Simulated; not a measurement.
Ag₂Pt:
```yaml
crystal:
  lattice:
    - [4.69838, 0.00000, 0.00000]
    - [-2.34919, 4.06892, 0.00000]
    - [0.00000, 0.00000, 26.00000]
  atoms:
    - { symbol: Ag, position: [0.33333, 0.66667, 0.50000] }
    - { symbol: Ag, position: [0.66667, 0.33333, 0.50000] }
    - { symbol: Pt, position: [0.00000, 0.00000, 0.50000] }
```
The layer is periodic in x and y and isolated along z.

Relaxed with PBE.

All from PBE (plane waves, PAW), unless another level is named. Give the electronic character.

metallic.

And the work function?

5.83 eV.

Predict the gap with spin–orbit coupling.

none.

Space group P6/mmm. The layer was typed in or built on a layer type; whether it exists free-standing was not checked. It is flat by the symmetry kept. The PBE relaxation kept the symmetry of its start; whether a distortion lowers the energy is not shown. The run is not spin-polarised. Scalar-relativistic: spin–orbit coupling is off unless named, which matters more the heavier the elements.

Potentials: the later of the program's two PAW sets.
